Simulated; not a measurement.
Input file for the program:

Input:
```yaml
crystal:
  lattice:
    - [4.6086781458, 0.0, 0.0]
    - [-2.3043390729, 3.9912323522, 0.0]
    - [0.0, 0.0, 7.498407151]
  atoms:
    - { symbol: Mg, position: [0.3333333333, 0.6666666667, 0.996755153] }
    - { symbol: Mg, position: [0.6666666667, 0.3333333333, 0.496755153] }
    - { symbol: Te, position: [0.3333333333, 0.6666666667, 0.373244847] }
    - { symbol: Te, position: [0.6666666667, 0.3333333333, 0.873244847] }
kpoints:
  mp_grid: { grid: [7, 7, 4] }
  band_path:
    path:
      - [[0.0, 0.0, 0.0], [0.5, 0.0, 0.0], [0.3333333333, 0.3333333333, 0.0], [0.0, 0.0, 0.0], [0.0, 0.0, 0.5], [0.5, 0.0, 0.5], [0.3333333333, 0.3333333333, 0.5], [0.0, 0.0, 0.5]]  # Γ-M-K-Γ-A-L-H-A
      - [[0.5, 0.0, 0.5], [0.5, 0.0, 0.0]]  # L-M
      - [[0.3333333333, 0.3333333333, 0.5], [0.3333333333, 0.3333333333, 0.0]]  # H-K
      - [VBM, CBM]
    npoints: 12
basis: { xc_grid: 2 }
hamiltonian:
  xc: pbe
  pseudopotentials: { kind: paw }
scf:
  n_extra_bands: 8
  convergence: { dr2_threshold: 0.0000000001 }
  occupations: { method: fixed }
checkpoint: { write: static.run }
output:
  forces: true
  stress: true
  eigenvalues: true
  cutoff_correction: 700 eV
  dos:
    e_range: [-15.0, 12.0]
    de: 0.05
    nscf_kmesh: { grid: [11, 11, 6] }
    projected: { site_lists: { cell: [Mg, Te] } }
```

Output (shortened):

```
Pseudopotential: Mg, paw, valence charge 10
Pseudopotential: Te, paw, valence charge 16
Functional definition: PBE
Crystal: 4 atoms, lattice volume = 137.928 Å³
Basis set: ecut = 420 eV, 2731 PW (Γ), exchange–correlation on 64×64×108 points (8 copies of the dense FFT grid, shifted against one another)
Bands: 34, of which v1, the nominal top of the filled ones, is band 26 counted from 1 (25 counted from 0)
Symmetry: 12 space group operations
Space group: P63mc (ITA 186), of the structure as read, at distance tolerance 5.2e-5 Å
k-points: 24 of 196 (time reversal used)
SCF iter   1: F=—  HF=-17811.053894 eV  |F-HF|=—  |Δ(HF+E_count)|=         —  Δρ=8.41e-4  dr2=2.00e-3  ethr=1.77e-3  ⟨swp⟩=5.0  Hψ=3048  notcnv=0  defer=142
preconditioner: auto → Resta (q_TF=auto, 2.319 Å⁻¹)
SCF iter   2: F=—  HF=-17811.051267 eV  |F-HF|=—  |Δ(HF+E_count)|=   2.63e-3  Δρ=5.17e-4  dr2=8.17e-4  ethr=3.85e-6  ⟨swp⟩=2.7  Hψ=1576  notcnv=0  defer=144
SCF iter   3: F=—  HF=-17811.051202 eV  |F-HF|=—  |Δ(HF+E_count)|=   6.51e-5  Δρ=2.62e-4  dr2=9.12e-5  ethr=1.57e-6  ⟨swp⟩=2.0  Hψ=1380  notcnv=0  defer=144
SCF iter   4: F=—  HF=-17811.051145 eV  |F-HF|=—  |Δ(HF+E_count)|=   5.69e-5  Δρ=1.04e-4  dr2=1.69e-5  ethr=1.75e-7  ⟨swp⟩=2.0  Hψ=1354  notcnv=0  defer=140
SCF iter   5: F=—  HF=-17811.051144 eV  |F-HF|=—  |Δ(HF+E_count)|=   9.10e-7  Δρ=2.21e-5  dr2=8.76e-7  ethr=3.24e-8  ⟨swp⟩=2.0  Hψ=1380  notcnv=0  defer=82
SCF iter   6: F=—  HF=-17811.051143 eV  |F-HF|=—  |Δ(HF+E_count)|=   7.22e-7  Δρ=7.57e-6  dr2=8.68e-8  ethr=1.68e-9  ⟨swp⟩=2.0  Hψ=1332  notcnv=0  defer=69
SCF iter   7: F=—  HF=-17811.051143 eV  |F-HF|=—  |Δ(HF+E_count)|=   9.84e-9  Δρ=1.98e-6  dr2=4.24e-9  ethr=1.67e-10  ⟨swp⟩=2.0  Hψ=1366  notcnv=0  defer=70
SCF iter   8: F=—  HF=-17811.051143 eV  |F-HF|=—  |Δ(HF+E_count)|=   2.39e-9  Δρ=4.24e-7  dr2=3.02e-10  ethr=8.15e-12  ⟨swp⟩=2.0  Hψ=1380  notcnv=0  defer=70
SCF iter   9: F=-17811.051143 eV  HF=-17811.051143 eV  |F-HF|=3.64e-11  |Δ(HF+E_count)|=  3.27e-10  Δρ=6.29e-8  dr2=8.97e-12  ethr=1.00e-12  ⟨swp⟩=12.9  Hψ=5036  notcnv=0
SCF 1 converged in 9 iterations: F = -17811.051143 eV  dr2 = 8.97e-12
NSCF: frozen V_eff on 28 k-points
NSCF: frozen V_eff on 28 k-points
NSCF: frozen V_eff on 28 k-points
NSCF: frozen V_eff on 16 k-points
NSCF: frozen V_eff on 5 k-points
NSCF: frozen V_eff on 3 k-points
NSCF: frozen V_eff on 3 k-points
NSCF: frozen V_eff on 3 k-points
NSCF: frozen V_eff on 6 k-points
NSCF: frozen V_eff on 124 k-points
NSCF: frozen V_eff on 64 k-points
SCF converged after 9 iterations
Free energy (F): -17811.051143 eV
Harris-Foulkes:  -17811.051143 eV  (|F-HF|=3.64e-11)
Internal energy: -17811.051143 eV  (E = F + TS)
E sigma→0 (E₀):  -17811.051143 eV
Estimated correction to a cutoff of 700 eV: -0.002104 eV
Fermi energy:    4.126679 eV
--- Per-component energies (eV) ---
  E_band       = -1346.615611
  E_kinetic    = 511.999054
  E_local      = -6681.498649  (includes V_loc(G=0)·N_el)
  E_nonlocal   = -428.294964
  E_hartree    = 3176.866388
  E_xc         = -306.090298
  E_vxc        = -282.498305  (∫ρ·V_xc dr)
  E_paw        = -9911.722427  (= ΣΔE_a)
  E_vpaw       = -820.055264  (= ΣTr[D̂ρ^β])
  E_aug_tail   = -0.000341  (compensation charges beyond the density's cutoff)
  E_ewald      = -4172.309905
  E_smearing   =  0.000000  (= −TS)
  E_closure    =  0.000000  (closes the sum)
  Σ components = -17811.051143   (vs F -17811.051143, Δ=0.00e0)
  [band-id]    e_kinetic+e_local+e_nonlocal+2·e_hartree+e_vxc+e_vpaw+e_augmentation_tail = -1346.615693   (vs E_band -1346.615611, Δ=-8.23e-5)
--- Forces (eV/Å), atoms counted from 1 ---
  atom   1  Mg     0.00000000     0.00000000     0.00021196
  atom   2  Mg     0.00000000     0.00000000     0.00021196
  atom   3  Te     0.00000000     0.00000000    -0.00021108
  atom   4  Te     0.00000000     0.00000000    -0.00021108
  max |Σ_I F_I| component: 1.76e-6 eV/Å
--- Stress (GPa, compression-positive) ---
        0.001414       0.000000       0.000000
        0.000000       0.001414       0.000000
        0.000000       0.000000       0.006437
  P = ⅓ Tr σ = 0.0031 GPa (0.031 kbar)
--- Band table (eV; the first three rows and the last of 24) ---
  k-point 0: bands = ["-71.0274", "-71.0274", "-37.7824", "-37.7822", "-37.7813", "-37.7813", "-37.7813", "-37.7813", "-30.9560", "-30.9558", "-30.9557", "-30.9557", "-30.9556", "-30.9556", "-30.9485", "-30.9485", "-30.9481", "-30.9481", "-6.0157", "-5.4453", …
  k-point 1: bands = ["-71.0274", "-71.0274", "-37.7823", "-37.7823", "-37.7813", "-37.7813", "-37.7813", "-37.7813", "-30.9560", "-30.9559", "-30.9557", "-30.9557", "-30.9556", "-30.9556", "-30.9484", "-30.9484", "-30.9482", "-30.9482", "-5.9428", "-5.5417", …
  k-point 2: bands = ["-71.0274", "-71.0274", "-37.7823", "-37.7823", "-37.7813", "-37.7813", "-37.7813", "-37.7813", "-30.9559", "-30.9559", "-30.9556", "-30.9556", "-30.9556", "-30.9556", "-30.9483", "-30.9483", "-30.9483", "-30.9483", "-5.7538", "-5.7538", …
  k-point 23: bands = ["-71.0273", "-71.0273", "-37.7823", "-37.7823", "-37.7814", "-37.7814", "-37.7814", "-37.7814", "-30.9560", "-30.9560", "-30.9555", "-30.9555", "-30.9554", "-30.9554", "-30.9483", "-30.9483", "-30.9482", "-30.9482", "-5.3265", …
```

Cost: around 70 core-seconds (rough) on shared cores.

Space group P6_3mc (wurtzite). Symmetry was held in the PBE relaxation. Spin–orbit coupling is left out wherever it is not named.

Potentials: the later of the program's two PAW sets.

The program is a plane-wave DFT code.
